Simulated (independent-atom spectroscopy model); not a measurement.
Model calculation of the angle-resolved photoelectron peak ratio of a uniform film on a substrate, with effective attenuation lengths from TPP-2M inelastic mean free paths (nominal band gaps) corrected for elastic scattering by the single-scattering albedo, Dirac-Hartree-Slater cross sections, magic-angle geometry in the dipole approximation. Angles are from the surface normal. Film Bi₂Se₃ (6.54 g/cm³) on MgO (3.58 g/cm³), photon energy 1486.7 eV, peaks Bi 4f7/2 (film) and Mg 1s (substrate).

Attenuation lengths: 2.28 nm for the film peak in the film, 0.586 nm for the substrate peak in the film and 0.545 nm in the substrate.

Q: The model is R = R∞·[1 − exp(−d/(L_f cos θ))]/exp(−d/(L_s cos θ)), with L_f and L_s the lengths of the film and substrate peaks in the film, and R∞ = 1.128 the ratio of the two bulk signals. How thick is the film?

```
emission angle (°)  film/substrate ratio
                 0                 0.267
                10                 0.273
                20                 0.293
                30                 0.333
                40                 0.405
                45                 0.463
                50                 0.547
                55                 0.672
```

A: d = 0.33 nm. At normal emission 1 − exp(−d/L_f) = 0.135 and exp(−d/L_s) = 0.569, which gives R ≈ 0.267.
